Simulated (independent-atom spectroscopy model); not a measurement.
## X-ray reflectivity of Zr / VO₂ / SnO₂ / SiO₂

Model calculation of the specular X-ray reflectivity by Parratt recursion with Névot-Croce roughness and Henke factors; no beam divergence or background; θ is the grazing angle of incidence, not 2θ. Photon energy 8047.8 eV; layers from the top.

```
layer  density (g/cm³)  thickness (nm)  roughness of its top (nm)
   Zr             6.02            9.22                        0.8
  VO₂              4.4            24.7                       0.59
 SnO₂             6.19            3.19                       0.94
 SiO₂              2.2       substrate                       0.54
```

```
θ (°)  log₁₀ R
 0.08    -0.01
 0.11    -0.02
 0.14    -0.02
 0.17    -0.03
  0.2    -0.04
 0.23    -0.05
 0.26    -0.07
 0.29    -0.12
 0.32    -0.46
 0.35    -0.45
 0.38    -1.03
 0.41    -0.87
 0.44    -1.09
 0.47    -2.08
  0.5    -1.54
 0.53    -1.65
 0.56    -3.13
 0.59    -2.16
 0.62    -1.97
 0.65    -2.71
 0.68    -2.78
 0.71    -2.14
 0.74    -2.28
 0.77    -3.28
  0.8    -2.83
 0.83    -2.46
 0.86    -2.71
 0.89    -4.05
 0.92    -3.28
 0.95    -2.99
 0.98    -3.42
 1.01    -4.96
 1.04    -3.46
 1.07    -3.42
  1.1    -4.24
 1.13    -4.14
 1.16    -3.51
 1.19    -3.60
 1.22    -4.40
 1.25    -4.28
 1.28    -3.79
 1.31    -3.93
 1.34    -4.87
 1.37    -4.80
  1.4    -4.27
 1.43    -4.51
 1.46    -5.63
 1.49    -4.77
 1.52    -4.58
 1.55    -5.14
 1.58    -5.57
 1.61    -4.66
 1.64    -4.60
 1.67    -5.16
  1.7    -6.12
 1.73    -4.92
 1.76    -4.81
 1.79    -5.23
 1.82    -6.32
 1.85    -5.42
```

The reflectivity stays below one half from 0.32° on. Away from its ends the grid shows 14 minima deeper than 0.02 in log₁₀ R, and log₁₀ R is -5.4 at 1.85°. Above the critical angle this step would barely resolve the fastest fringes.
